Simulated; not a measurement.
GaSe:
```
CELL_PARAMETERS angstrom
      3.77228     0.00000     0.00000
     -1.88614     3.26689     0.00000
      0.00000     0.00000    16.69332
ATOMIC_POSITIONS crystal
  Ga 0.33333 0.66667 0.17694
  Ga 0.66667 0.33333 0.82306
  Ga 0.66667 0.33333 0.67694
  Ga 0.33333 0.66667 0.32306
  Se 0.33333 0.66667 0.60788
  Se 0.66667 0.33333 0.39212
  Se 0.66667 0.33333 0.10788
  Se 0.33333 0.66667 0.89212
```

Relaxed with r²SCAN. Special points in fractions of this cell's reciprocal vectors: Γ (0.000, 0.000, 0.000); M (0.500, 0.000, 0.000); K (0.333, 0.333, 0.000); A (0.000, 0.000, 0.500); L (0.500, 0.000, 0.500); H (0.333, 0.333, 0.500).

List the band energies nearest the valence-band maximum at these points for plane-wave PAW r²SCAN.

In eV from the valence-band maximum; about four levels below and three above (degenerate sets whole), none deeper than 8.9 eV; points with the same levels are listed once.

| k | below | above |
|---|---|---|
| Γ | -1.20 -1.20 -1.20 -1.13 -1.13 0.00 | 1.60 2.29 2.81 |
| M | -2.36 -2.21 -2.12 -1.79 | 1.77 1.86 2.22 |
| K | -2.17 -2.17 -2.12 -2.12 | 2.06 2.45 3.25 3.25 |
| A | -1.16 -1.16 -1.16 -1.16 -0.63 -0.63 | 2.02 2.02 2.84 2.84 |
| L | -2.38 -2.38 -1.96 -1.96 | 1.97 1.97 2.10 2.10 |
| H | -2.37 -2.37 -1.95 -1.95 | 2.23 2.23 3.17 3.17 |

Space group P6_3/mmc. Symmetry was held in the r²SCAN relaxation. A crystal of weakly bound layers computed without a dispersion correction: the cell and the soft elastic constants depend strongly on that. Scalar-relativistic: spin–orbit coupling is off unless named, which matters more the heavier the elements.

Potentials: the later of the program's two PAW sets.
